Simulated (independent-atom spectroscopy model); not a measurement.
## X-ray fluorescence of Li₆CoOF₆

Material: Li₆CoOF₆, density 3.106 g/cm³ (from a DFT-relaxed cell). Calculated with the Sherman equation for a thick sample under monochromatic light: primary fluorescence only, ideal detector. Only a fixed set of main lines is modelled (Kα, Kβ; from Sc Lℓ, Lη, Lα, Lβ1-4,6,15, Lγ1-3; from Gd Mα and Mβ, which are rough), and Siegbahn partners within 80 eV are merged at their weighted mean. Lines under 1 keV or 0.3 % are left out.

Conditions: 15 keV photons, incidence 45°, take-off 45° from the surface.

```csv
energy (keV),assignment,relative intensity,depth (μm)
6.925,"Co Kα1,2",100.0,48
7.649,"Co Kβ1,3",16.0,57
```

The depth is the 1/e sampling depth of each line in this geometry.

No peak is listed for Li, O, F: its lines are not excited, lie outside the range or fall under the cut.
